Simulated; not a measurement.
A run. Input:

Input:
```yaml
crystal:
  lattice:
    - [2.946772255, 0.0, 0.0]
    - [-1.4733861275, 2.551979632, 0.0]
    - [0.0, 0.0, 13.20895]
  atoms:
    - { symbol: Si, position: [0.3333333333, 0.6666666667, 0.75] }
    - { symbol: Si, position: [0.6666666667, 0.3333333333, 0.25] }
    - { symbol: Ta, position: [0.3333333333, 0.6666666667, 0.086] }
    - { symbol: Ta, position: [0.6666666667, 0.3333333333, 0.586] }
    - { symbol: Ta, position: [0.6666666667, 0.3333333333, 0.914] }
    - { symbol: Ta, position: [0.3333333333, 0.6666666667, 0.414] }
    - { symbol: N, position: [0.0, 0.0, 0.0] }
    - { symbol: N, position: [0.0, 0.0, 0.5] }
kpoints:
  mp_grid: { grid: [9, 9, 2] }
basis: { xc_grid: 2 }
hamiltonian:
  xc: pbesol
  pseudopotentials: { paw: { folder: ./paw }, kind: paw }
scf:
  occupations: { method: gaussian, width: 0.05 }
relax:
  f_tol: 0.02
  max_steps: 150
  cell: {}
output: { eigenvalues: true }
```

Output (shortened):

```
Pseudopotential: Si, paw, valence charge 4
Pseudopotential: Ta, paw, valence charge 13
Pseudopotential: N, paw, valence charge 5
Functional definition: PBEsol
Crystal: 8 atoms, lattice volume = 99.333 Å³
Basis set: ecut = 420 eV, 1905 PW (Γ), exchange–correlation on 40×40×180 points (8 copies of the dense FFT grid, shifted against one another)
Bands: 43, of which v1, the nominal top of the filled ones, is band 35 counted from 1 (34 counted from 0)
Symmetry: 24 space group operations
Space group: P63/mmc (ITA 194), of the structure as read, at distance tolerance 4.6e-5 Å
k-points: 24 of 162
SCF 1 converged in 7 iterations: F = -41233.352035 eV  dr2 = 6.64e-9
relax step   1: F+E_penalty+E_count = -41233.35203476 eV  Δ(F+E_penalty+E_count) = +0.000e0 eV  max|allowed force component| = 3.987e0 eV/Å  Δτ_max = 0.0000 Å  P = +29.071 GPa  Ω = 99.333 Å³  (7 SCF iters, dr2 threshold 1.00e-7 eV, accepted)
Crystal: 8 atoms, lattice volume = 106.836 Å³
Basis set: ecut = 420 eV, 2047 PW (Γ), exchange–correlation on 40×40×180 points (8 copies of the dense FFT grid, shifted against one another)
the search or the solves at the SCF's close seem to have found levels that the self-consistency loop had missed (the run counts 1) …
SCF 2 converged in 7 iterations: F = -41235.002023 eV  dr2 = 3.86e-8
relax step   2: F+E_penalty+E_count = -41235.00202310 eV  Δ(F+E_penalty+E_count) = -1.650e0 eV  max|allowed force component| = 6.701e-1 eV/Å  Δτ_max = 0.0935 Å  P = -1.328 GPa  Ω = 106.836 Å³  energy of the carried Pulay correction = -6.006e-3 eV  (7 SCF …
Crystal: 8 atoms, lattice volume = 102.403 Å³
Basis set: ecut = 420 eV, 2009 PW (Γ), exchange–correlation on 40×40×180 points (8 copies of the dense FFT grid, shifted against one another)
SCF 3 converged in 7 iterations: F = -41235.065387 eV  dr2 = 3.78e-8
relax step   3: F+E_penalty+E_count = -41235.06538747 eV  Δ(F+E_penalty+E_count) = -6.336e-2 eV  max|allowed force component| = 3.947e-1 eV/Å  Δτ_max = 0.0688 Å  P = +8.453 GPa  Ω = 102.403 Å³  energy of the carried Pulay correction = -2.512e-3 eV  (7 SCF …
Crystal: 8 atoms, lattice volume = 105.629 Å³
Basis set: ecut = 420 eV, 2045 PW (Γ), exchange–correlation on 40×40×180 points (8 copies of the dense FFT grid, shifted against one another)
SCF 4 converged in 7 iterations: F = -41235.211960 eV  dr2 = 3.83e-8
relax step   4: F+E_penalty+E_count = -41235.21195978 eV  Δ(F+E_penalty+E_count) = -1.466e-1 eV  max|allowed force component| = 1.168e-1 eV/Å  Δτ_max = 0.0346 Å  P = +1.571 GPa  Ω = 105.629 Å³  energy of the carried Pulay correction = -5.070e-3 eV  (7 SCF …
Crystal: 8 atoms, lattice volume = 106.554 Å³
Basis set: ecut = 420 eV, 2129 PW (Γ), exchange–correlation on 40×40×180 points (8 copies of the dense FFT grid, shifted against one another)
SCF 5 converged in 5 iterations: F = -41235.217137 eV  dr2 = 3.20e-7
relax step   5: F+E_penalty+E_count = -41235.21713660 eV  Δ(F+E_penalty+E_count) = -5.177e-3 eV  max|allowed force component| = 1.972e-1 eV/Å  Δτ_max = 0.0134 Å  P = +0.267 GPa  Ω = 106.554 Å³  energy of the carried Pulay correction = -5.789e-3 eV  (5 SCF …
Crystal: 8 atoms, lattice volume = 106.404 Å³
Basis set: ecut = 420 eV, 2105 PW (Γ), exchange–correlation on 40×40×180 points (8 copies of the dense FFT grid, shifted against one another)
SCF 6 converged in 6 iterations: F = -41235.223204 eV  dr2 = 3.23e-9
relax step   6: F+E_penalty+E_count = -41235.22320406 eV  Δ(F+E_penalty+E_count) = -6.067e-3 eV  max|allowed force component| = 6.582e-3 eV/Å  Δτ_max = 0.0065 Å  P = +0.160 GPa  Ω = 106.404 Å³  energy of the carried Pulay correction = -5.673e-3 eV  (6 SCF …
Crystal: 8 atoms, lattice volume = 106.465 Å³
SCF 7 converged in 5 iterations: F = -41235.223231 eV  dr2 = 1.09e-8
relax step   7: F+E_penalty+E_count = -41235.22323073 eV  Δ(F+E_penalty+E_count) = -2.667e-5 eV  max|allowed force component| = 5.567e-4 eV/Å  Δτ_max = 0.0004 Å  P = +0.022 GPa  Ω = 106.465 Å³  energy of the carried Pulay correction = -5.720e-3 eV  (5 SCF …
Crystal: 8 atoms, lattice volume = 106.465 Å³
Basis set: ecut = 420 eV, 2105 PW (Γ), exchange–correlation on 48×48×162 points (8 copies of the dense FFT grid, shifted against one another)
SCF 8 converged in 6 iterations: F = -41235.247113 eV  dr2 = 5.58e-11
relax step   8: F+E_penalty+E_count = -41235.24711278 eV  Δ(F+E_penalty+E_count) = -2.388e-2 eV  max|allowed force component| = 1.515e-3 eV/Å  Δτ_max = 0.0000 Å  P = +0.312 GPa  Ω = 106.465 Å³  stress off target by 4.47e-1 GPa  SCF on the basis re-selected at …
Crystal: 8 atoms, lattice volume = 106.608 Å³
SCF 9 converged in 6 iterations: F = -41235.247470 eV  dr2 = 4.19e-10
relax step   9: F+E_penalty+E_count = -41235.24746994 eV  Δ(F+E_penalty+E_count) = -3.572e-4 eV  max|allowed force component| = 4.281e-3 eV/Å  Δτ_max = 0.0007 Å  P = +0.026 GPa  Ω = 106.608 Å³  energy of the carried Pulay correction = -1.223e-4 eV  (6 SCF …
Crystal: 8 atoms, lattice volume = 106.608 Å³
SCF 10 converged in 4 iterations: F = -41235.247625 eV  dr2 = 2.26e-11
relax step  10: F+E_penalty+E_count = -41235.24762462 eV  Δ(F+E_penalty+E_count) = -1.547e-4 eV  max|allowed force component| = 4.288e-3 eV/Å  Δτ_max = 0.0000 Å  P = +0.026 GPa  Ω = 106.608 Å³  stress off target by 4.50e-2 GPa  SCF on the basis re-selected at …
SCF converged after 4 iterations
Stability not checked: this state was not tested for a lower state beside it, because too few of the mixer's solves of this state at the end of the SCF gave a …
Free energy (F): -41235.247625 eV
Harris-Foulkes:  -41235.247625 eV  (|F-HF|=1.46e-11)
Internal energy: -41235.243155 eV  (E = F + TS)
E sigma→0 (E₀):  -41235.245390 eV
Entropy (-TS):   -0.004469 eV (-0.559 meV/atom)
Fermi energy:    17.864494 eV
--- Per-component energies (eV) ---
  E_band       = -384.300575
  E_kinetic    = 1925.182213
  E_local      = -3506.837024  (includes V_loc(G=0)·N_el)
  E_nonlocal   = 81.509537
  E_hartree    = 1384.104861
  E_xc         = -1511.664669
  E_vxc        = -1188.428492  (∫ρ·V_xc dr)
  E_paw        = -33967.674067  (= ΣΔE_a)
  E_vpaw       = -463.938665  (= ΣTr[D̂ρ^β])
  E_aug_tail   = 0.001997  (compensation charges beyond the density's cutoff)
  E_ewald      = -5640.840174
  E_core_change = 0.974170  (= ΣΔE_core)
  E_smearing   = -0.004469  (= −TS)
  E_closure    = 0.000000  (closes the sum)
  Σ components = -41235.247625   (vs F -41235.247625, Δ=0.00e0)
--- Forces (eV/Å), atoms counted from 1 ---
  atom   1  Si     0.00000000     0.00000000     0.00000000
  atom   2  Si     0.00000000     0.00000000     0.00000000
  atom   3  Ta     0.00000000     0.00000000    -0.00428773
  atom   4  Ta     0.00000000     0.00000000    -0.00428773
  atom   5  Ta     0.00000000     0.00000000     0.00428773
  atom   6  Ta     0.00000000     0.00000000     0.00428773
  atom   7  N      0.00000000     0.00000000     0.00000000
  atom   8  N      0.00000000     0.00000000     0.00000000
  max |Σ_I F_I| component: 9.25e-18 eV/Å
--- Stress (GPa, compression-positive) ---
        0.016463       0.000000       0.000000
        0.000000       0.016463       0.000000
        0.000000       0.000000       0.044965
  P = ⅓ Tr σ = 0.0260 GPa (0.260 kbar)
--- Band table (eV; the first three rows and the last of 24) ---
  k-point 0: bands = ["-50.7659", "-50.7652", "-50.7073", "-50.7066", "-17.7431", "-17.7070", "-17.1714", "-17.1714", "-17.1692", "-17.1692", "-17.1025", "-17.0738", "-17.0738", "-17.0715", "-17.0715", "-17.0615", "0.3578", "0.4343", "6.6369", "7.3528", …
  k-point 1: bands = ["-50.7655", "-50.7655", "-50.7070", "-50.7070", "-17.7256", "-17.7256", "-17.1703", "-17.1703", "-17.1703", "-17.1703", "-17.0814", "-17.0814", "-17.0727", "-17.0727", "-17.0727", "-17.0727", "0.3956", "0.3956", "6.9225", "6.9225", …
  k-point 2: bands = ["-50.7613", "-50.7606", "-50.7059", "-50.7051", "-17.7271", "-17.6929", "-17.2567", "-17.2485", "-17.1939", "-17.1916", "-17.1227", "-17.1177", "-17.0816", "-17.0778", "-17.0755", "-17.0482", "0.4739", "0.5358", "6.8818", "7.3833", …
  k-point 23: bands = ["-50.7074", "-50.7074", "-50.7067", "-50.7067", "-17.6356", "-17.6356", "-17.5911", "-17.5911", "-17.5841", "-17.5841", "-17.3337", "-17.3337", "-17.1622", "-17.1622", "-17.1427", "-17.1427", "1.1839", "1.1839", "9.9178", "9.9178", …
--- Relaxed structure (8 steps of the walk, 8 accepted, 2 SCFs on fresh bases) ---
  F+E_penalty+E_count = -41235.24762462 eV   max|allowed force component| = 4.288e-3 eV/Å   (the final SCF, on the basis selected at the relaxed cell)
  cell:  # Å, volume = 106.6079 Å³
    - [3.1974491236301206, 0.0, 0.0]
    - [-1.5987245618150603, 2.7690721683719746, 0.0]
    - [0.0, 0.0, 12.040695071819854]
  atoms:
    - { symbol: Si, position: [0.33333333333333337, 0.6666666666666667, 0.75] }
    - { symbol: Si, position: [0.6666666666666667, 0.33333333333333337, 0.24999999999999997] }
    - { symbol: Ta, position: [0.33333333333333337, 0.6666666666666667, 0.09523950373056934] }
    - { symbol: Ta, position: [0.6666666666666667, 0.33333333333333337, 0.5952395037305693] }
    - { symbol: Ta, position: [0.6666666666666667, 0.33333333333333337, 0.9047604962694307] }
    - { symbol: Ta, position: [0.33333333333333337, 0.6666666666666667, 0.40476049626943056] }
    - { symbol: N, position: [0.0, 0.0, 0.0] }
    - { symbol: N, position: [0.0, 0.0, 0.49999999999999994] }
```

Cost: about 90 core-seconds (a rough figure) on shared cores.

Space group P6_3/mmc. The start of the workflow was typed in or built on a structure type; neither database checked (COD, Materials Project) lists it. Its standing as an ambient phase is unchecked. The PBEsol relaxation kept the symmetry of its start; its stability against distortions is not shown here. No spin polarisation was allowed. Scalar-relativistic: spin–orbit coupling is off unless named, which matters more the heavier the elements.

Potentials: the earlier of the program's two PAW sets. The files were generated under PBE; for other functionals the program regenerates the frozen cores, and for LDA and PBEsol the local potential too.

The program is a plane-wave DFT code.
